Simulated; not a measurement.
## Li3MgPCO7 — field gradients at the nuclei

The cell is a computed structure from the Materials Project (it need not be an observed phase), taken as it stands.

Space group P2_1/m (No. 11); a = 4.9561, b = 6.4703, c = 8.3925 Å, β = 93.13°.

```csv
site,Wyckoff,site symmetry,x,y,z
Li1,2e,m,0.7444,0.7500,0.9109
Li2,4f,1,0.2338,0.9810,0.7335
Mg,2e,m,0.7890,0.2500,0.6556
P,2e,m,0.7127,0.7500,0.5861
C,2e,m,0.7244,0.2500,0.9558
O13,2e,m,0.9725,0.2500,0.9150
O14,2e,m,0.3355,0.7500,0.8945
O15,2e,m,0.5299,0.2500,0.8456
O16,4f,1,0.8130,0.9387,0.6874
O18,2e,m,0.3980,0.7500,0.5670
O19,2e,m,0.1769,0.2500,0.5832
```

One atom of each set is listed.

Computed with an electronic-structure code: DFT, r2SCAN, plane waves and PAW, scalar-relativistic, 500 eV cutoff, Γ-centred 5×4×3 k-points, Fermi–Dirac smearing 0.02 eV.

Conventions: |V_zz| ≥ |V_yy| ≥ |V_xx|, η = (V_xx − V_yy)/V_zz, C_Q = eQV_zz/h. ν_Q = 3|C_Q|/[2I(2I − 1)].

⁷Li: I = 3/2, Q = -40.10 mb; Mg-25: I = 5/2, Q = 199.4 mb; 17O: I = 5/2, Q = -25.58 mb. Q values from Pyykkö, Mol. Phys. 116, 1328 (2018).

(1) Which values are expected at the nuclei?

Results:

(1) 

```tsv
site	atoms	first shell	C_Q (MHz)	η	ν_Q (MHz)
Li1	2	5 O at 1.97–2.51 Å	0.241	0.73	0.120
Li2	4	5 O at 2.06–2.43 Å; also 1 O at 2.69 Å	0.112	0.73	0.056
Mg	2	6 O at 2.03–2.31 Å	5.84	0.60	0.876
O13	2	1 C at 1.29 Å, 1 Li at 1.97 Å, angle 117°; also 1 Mg at 2.31 Å, 2 Li at 2.69 Å	-7.29	0.82	1.09
O14	2	1 C at 1.31 Å, 3 Li at 2.02–2.06 Å; also 1 Li at 2.94 Å	-7.72	0.86	1.16
O15	2	1 C at 1.30 Å, 1 Mg at 2.10 Å, angle 95°; also 3 Li at 2.43–2.51 Å	-7.46	0.85	1.12
O16	4	1 P at 1.55 Å, 1 Mg at 2.03 Å, 1 Li at 2.12 Å; also 2 Li at 2.28–2.93 Å	-5.38	0.07	0.807
O18	2	1 P at 1.56 Å, 1 Mg at 2.04 Å, 2 Li at 2.23 Å; also 1 Li at 3.28 Å	-5.40	0.01	0.810
O19	2	1 P at 1.55 Å, 1 Mg at 2.05 Å, 2 Li at 2.16 Å; also 1 Mg at 3.06 Å	-5.56	0.10	0.835
```

At O16, O18 and O19 V_zz points along its shortest bond, to P (within 3°) in each case.

P, C have no stable isotope with a ground-state quadrupole moment in the table, so these sites are left out.

At this cell the principal stresses reach 6 GPa in size with r2SCAN, which can matter for small gradients. The largest force is 0.7 eV/Å, so the atoms aren't at the calculated equilibrium and relaxing them would move these values. With these PAW files V_zz is typically within 2 to 3 % of all-electron values, but misses above 10 % occur on Li.

Hardware: 1 thread of Arm Neoverse V1 (aarch64; 8 cores open to the job, memory cap 2.5 GiB, no GPU), a shared host with a load of 0.6 a core. Wall time 2.2 min, CPU time 2.2 min, peak memory 1.3 GiB.
